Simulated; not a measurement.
Problem. Each is relaxed and computed with DFT-r²SCAN with PAW potentials. Which is the only one with a gap?
(A) SiGe3, P-4m2 (Si on 1a, Ge on 2g, Ge on 1c)
(B) SiGe, NiAs type
(C) SiSnGeC, R3m (C on 3a, Si on 3a, Ge on 3a, Sn on 3a)
(D) TiSi2, Fddd (Ti on 8b, Si on 16f)

Solution. A, SiGe3, P-4m2 (Si on 1a, Ge on 2g, Ge on 1c). SiGe3: gap 0.56 eV (indirect); SiGe: metal; SiSnGeC: metal; TiSi2: metal. Constructed cells (a structure type filled with these elements, in neither database checked): SiGe, NiAs type. Typed or built starts, not in the databases checked: SiGe3, P-4m2 (Si on 1a, Ge on 2g, Ge on 1c); SiSnGeC, R3m (C on 3a, Si on 3a, Ge on 3a, Sn on 3a). All cells were relaxed under the symmetry of their starts (and spin orders); stability against distortions was not tested throughout. Rows with no word on spin ran without spin polarisation. Spin–orbit coupling is left out wherever it is not named.

Potentials: the earlier of the program's two PAW sets. The files were generated under PBE; for other functionals the program regenerates the frozen cores, and for LDA and PBEsol the local potential too.
